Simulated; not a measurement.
Eu (bcc (W type), space group No. 229) is relaxed with PBE (plane waves, PAW). What lattice parameters of the conventional cell result?

a = 4.384 Å.

Its a lies over 2 % below tabulated measurements. Another valence state isn't the cause: the moment of 7.26 μB per atom fits the half-filled 4f⁷ shell of divalent Eu, its usual state in the metal.

Space group Im-3m (bcc (W type)). The cell was relaxed with PBE under the symmetry of its start. Magnetic state: ferromagnetic, chosen from 3 collinear starts compared on coarse meshes (ties went to the first, and starts can fall back to one state), not a proven ground state. Textbook magnetic order: helical. Caveat: open 4f shells can settle in a state that is not the lowest. No Hubbard U is applied. Spin–orbit coupling is left out wherever it is not named.

Potentials: the later of the program's two PAW sets.
